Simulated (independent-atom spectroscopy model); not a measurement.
Simulated ion backscattering from a thin film (Rutherford cross sections with L'Ecuyer screening, mean atomic weights, no energy loss or resonances); ideal resolution, and atoms about as light as the ion give no peak. Conditions: 0.2 MeV ¹H ions, scattering angle 165°.

Problem. Which composition gives this spectrum?

```csv
energy (keV),relative intensity
189.7,58.3
195.9,100.0
```

In this model the signal per atom, relative to the largest, is 0.194 for the peak at 189.7, 1.00 for the peak at 195.9.

A. As₃Ir₂
B. As₄Ir₃
C. As₃Ir
D. As₂Ir

Solution. C. Assignments: 189.7 As, 195.9 Ir. Intensity over signal per atom gives As 58.3/0.194 ≈ 300, Ir 100.0/1.00 ≈ 100, in the ratio 3 : 1.
